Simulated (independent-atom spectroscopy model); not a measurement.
Simulated survey. Each area is atoms × Dirac-Hartree-Slater cross section × dipole angular factor (unpolarised light) × TPP-2M mean free path, with flat transmission and tabulated elemental binding energies, so there are no chemical shifts. The TPP-2M gap parameter is set to 0, which shortens the paths if the solid is an insulator. Listed are full shells bound by more than 14 eV, with kinetic energy above 150 eV and area above 1 % of the strongest (a doublet is listed only if both partners pass the cuts on binding and kinetic energy, and then whole if its stronger partner passes 1 %); Auger lines and the 2s levels of N, O and F are left out, and shallow levels are bands in real solids. Conditions: photon energy 1486.7 eV, 60° between source and analyser; density 2.949 g/cm³.

Question: Every element of the compound shows at least one peak. Which elements are present, and in what ratio?

```
binding energy (eV)  relative intensity
               20.1                 3.0
               21.6                 1.5
               38.9                 1.7
               72.6                 5.8
               99.2                 5.8
               99.8                 3.0
              117.8                 8.6
              134.2                15.9
              136.0                10.9
              149.7                10.7
              270.0                22.2
              280.3                11.4
              358.7                 9.2
              532.0               100.0
```

In this model the signal per atom, relative to the largest, is 1.00 for the peak at 270.0, 0.193 for the peak at 117.8, 0.240 for the peak at 149.7, 0.562 for the peak at 532.0.

Answer: SrAl₂Si₂O₈. Assignments: 20.1 Sr 4p3/2, 21.6 Sr 4p1/2, 38.9 Sr 4s, 72.6 Al 2p, 99.2 Si 2p3/2, 99.8 Si 2p1/2, 117.8 Al 2s, 134.2 Sr 3d5/2, 136.0 Sr 3d3/2, 149.7 Si 2s, 270.0 Sr 3p3/2, 280.3 Sr 3p1/2, 358.7 Sr 3s, 532.0 O 1s. Intensity over signal per atom gives Sr 22.2/1.00 ≈ 22, Al 8.6/0.193 ≈ 44, Si 10.7/0.240 ≈ 44, O 100.0/0.562 ≈ 180, in the ratio 1 : 2 : 2 : 8.
